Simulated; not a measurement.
An input:

Input:
```yaml
crystal:
  lattice:
    - [0.0, 2.8809868829, 2.8809868829]
    - [2.8809868829, 0.0, 2.8809868829]
    - [2.8809868829, 2.8809868829, 0.0]
  atoms:
    - { symbol: Ge, position: [0.0, 0.0, 0.0] }
    - { symbol: Ge, position: [0.25, 0.25, 0.25] }
kpoints:
  mp_grid: { grid: [12, 12, 12] }
basis: { xc_grid: 2 }
hamiltonian:
  xc: pbe
  pseudopotentials: { paw: { folder: ./paw }, kind: paw }
scf:
  occupations: { method: gaussian, width: 0.05 }
relax:
  f_tol: 0.01
  max_steps: 60
  cell: { stress_tol: 0.008 }
output: { eigenvalues: true }
```

Q: How many symmetry operations and irreducible k-points will the run report?

A: 48 operations, 72 of 1728 k-points.

Q: With a cutoff of 420 eV, how many plane waves at Γ?

A: 941.

It took roughly 12 core-seconds on shared server cores.

Space group Fd-3m (diamond). The PBE relaxation kept the symmetry of its start.

Potentials: the earlier of the program's two PAW sets.

The program is a plane-wave DFT code.
